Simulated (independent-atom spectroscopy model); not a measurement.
# X-ray fluorescence of Y₂AlSi₂

Material: Y₂AlSi₂, density 4.297 g/cm³ (from a cell in the Crystallography Open Database). Calculated with the Sherman equation for a thick sample under monochromatic light: primary fluorescence only, ideal detector. Only a fixed set of main lines is modelled (Kα, Kβ; from Sc Lℓ, Lη, Lα, Lβ1-4,6,15, Lγ1-3; from Gd Mα and Mβ, which are rough), and Siegbahn partners within 80 eV are merged at their weighted mean. Lines under 1 keV or 0.3 % are left out.

Conditions: 40 keV photons, incidence 30°, take-off 60° from the surface.

```
energy (keV)  assignment  relative intensity  depth (μm)
      14.933     Y Kα1,2               100.0          64
      16.734     Y Kβ1,3                19.2          76
      17.013       Y Kβ2                 2.7          77
```

The depth is the 1/e sampling depth of each line in this geometry.

No peak is listed for Al, Si: its lines are not excited, lie outside the range or fall under the cut.
